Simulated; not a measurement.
Crystals of one structure type (rock salt) and one family of elements, relaxed and computed with DFT-PBEsol with PAW potentials.

```json
[
 {"crystal": "NaI", "gap (eV)": "3.59", "electron conductivity mass (mₑ)": "0.26"},
 {"crystal": "KI", "gap (eV)": "3.87", "electron conductivity mass (mₑ)": "0.32"},
 {"crystal": "RbBr", "gap (eV)": "4.22", "electron conductivity mass (mₑ)": "0.36"},
 {"crystal": "LiBr", "gap (eV)": "4.98", "electron conductivity mass (mₑ)": "0.34"},
 {"crystal": "CsF", "gap (eV)": "5.39", "electron conductivity mass (mₑ)": "?"},
 {"crystal": "KF", "gap (eV)": "6.15", "electron conductivity mass (mₑ)": "0.54"},
 {"crystal": "LiCl", "gap (eV)": "6.35", "electron conductivity mass (mₑ)": "0.46"}
]
```

### Question
Fit a straight line to ln m* against ln E_g and predict the withheld value.

### Answer
Least squares on the 6 shown rows: ln m* = 1.00 × ln E_g + (-2.554), with a scatter of 9 %. For CsF this gives 0.42. The run itself gave 0.40, within the scatter.

All cells were relaxed under the symmetry of their starts (and spin orders); stability against distortions was not tested throughout. Spin–orbit coupling is left out wherever it is not named.

Potentials: the later of the program's two PAW sets.
